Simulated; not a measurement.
**BaSi2: computed property card**

BaSi2:
```
BaSi2
1.0
    4.07057     0.00000     0.00000
   -2.03529     3.52522     0.00000
    0.00000     0.00000     5.33669
Ba Si
1 2
Direct
  0.00000   0.00000   0.00000
  0.66667   0.33333   0.56392
  0.33333   0.66667   0.43608
```

Space group P-3m1 (No. 164); conventional cell a = 4.071 Å, b = 4.071 Å, c = 5.337 Å, α = 90.00°, β = 90.00°, γ = 120.00°.

Method: plane-wave PAW PBE. Structure relaxed to zero pressure with the same functional. Other levels are named where they apply.

Cell and energy:

```json
{
 "volume_per_atom": "25.53 Å³",
 "density": "4.20 g/cm³",
 "Formation energy from the elements (no fitted shifts)": "-0.37 eV/atom"
}
```

Electronic structure:

```json
{
 "electronic_character": "metallic (no gap)",
 "Density of states at the Fermi level": "0.30 states/eV per atom (mean over ±0.08 eV)"
}
```

Mechanics:

```json
{
  "Bulk modulus (Birch–Murnaghan fit)": "49.4 GPa",
  "Pressure derivative B′": "4.5"
}
```

The first step of the workflow began from a Materials Project structure, measured or hypothetical; the Crystallography Open Database copy checked does not list it. COD files the formula under space group No. 62, 191, so this cell is another polymorph or a model. Whether it is the stable phase at ambient conditions was not checked. The cell was relaxed with PBE under the symmetry of its start; whether a distortion lowers the energy is not shown. The references are the lowest solids computed at this level, not always the standard phases. Scalar-relativistic: spin–orbit coupling is off unless named, which matters more the heavier the elements.

Potentials: the later of the program's two PAW sets.
